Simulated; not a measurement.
NbC (rock salt)

```yaml
crystal:
  lattice:
    - [0.00000, 4.48187, 4.48187]
    - [2.24093, 2.24093, 4.48187]
    - [2.24093, 2.24093, 0.00000]
  atoms:
    - { symbol: C, position: [0.00000, 0.00000, 0.00000] }
    - { symbol: C, position: [0.50000, 0.00000, 0.00000] }
    - { symbol: Nb, position: [0.00000, 0.50000, 0.50000] }
    - { symbol: Nb, position: [0.50000, 0.50000, 0.50000] }
```

A phonon eigenvector at X = (0.5, 0.5, 0.0) is frozen into this cell: atom i moves by Q times the vector below, so Q is the largest atomic displacement, in Å. The cell is held. (q is in reciprocal vectors of the primitive cell; the cell shown is doubled to hold the pattern.)

```
atom      x      y       z
----  -----  -----  ------
C1    0.000  0.000   1.000
C2    0.000  0.000  -1.000
Nb3   0.000  0.000  -0.012
Nb4   0.000  0.000   0.012
```

Computed with r2SCAN (plane waves to 500 eV, PAW, scalar-relativistic). k mesh 18×18×18 (Γ-centred), Fermi-Dirac smearing 0.05 eV. With partly filled bands, energies and forces of such displacements shift with the k mesh and the smearing. NbC is run without spin polarisation. NbC was relaxed with its symmetry unable to fall.

| Q (Å) | −dE/dQ from forces (eV/Å) |
|---|---|
| -0.180 | 5.514 |
| -0.150 | 4.556 |
| -0.120 | 3.606 |
| -0.090 | 2.680 |
| -0.060 | 1.784 |
| -0.030 | 0.893 |
| 0.000 | 0.000 |
| 0.030 | -0.893 |
| 0.060 | -1.784 |
| 0.090 | -2.680 |
| 0.120 | -3.606 |
| 0.150 | -4.556 |
| 0.180 | -5.514 |

Task: What harmonic wavenumber does the curvature at Q = 0 give?

Result: 580 cm⁻¹. E″ = 29.80 eV/Å², M = Σ mᵢ|uᵢ|² = 24.0 u, ν̃ = 521.5·√(|E″|/M).

(A displaced cell: forces are minus the slopes of the energy, force constants its curvatures, and phonons follow from these.)
